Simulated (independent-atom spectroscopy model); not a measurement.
**CeO₂: electron backscattering and penetration**

Material: CeO₂, density 7.22 g/cm³ (nominal value). Simulated by single-scattering Monte Carlo in a thick homogeneous target (6000 tracks per energy, so values carry statistical noise): Dirac partial-wave elastic cross sections of free atoms and continuous slowing down by the Joy-Luo formula, without straggling or secondary electrons. Tracks are followed down to 3 % of the beam energy or 100 eV, whichever is larger.

Input settings:

```yaml
task: "sem"
elements: ["Ce", "O"]
counts: [1, 2]
density: 7.22   # g/cm^3
beam_energy: [2, 3, 25]   # keV
tilt: 0   # deg
```

Beam tilt 0° from the normal.

```
beam (keV)  backscatter coefficient  mean exit energy / beam energy  depth holding 99 % of tracks (nm)  median deposition depth (nm)  radius holding 90 % of exits (nm)
         2                     0.34                            0.70                                 40                            12                                 18
         3                     0.34                            0.72                                 71                            22                                 32
        25                     0.36                            0.73                               1900                           560                               1100
```

Run: 1.0 s of CPU time on 1 thread of Intel(R) Xeon(R) Processor @ 2.60GHz (shared host), peak memory 0.87 GiB.
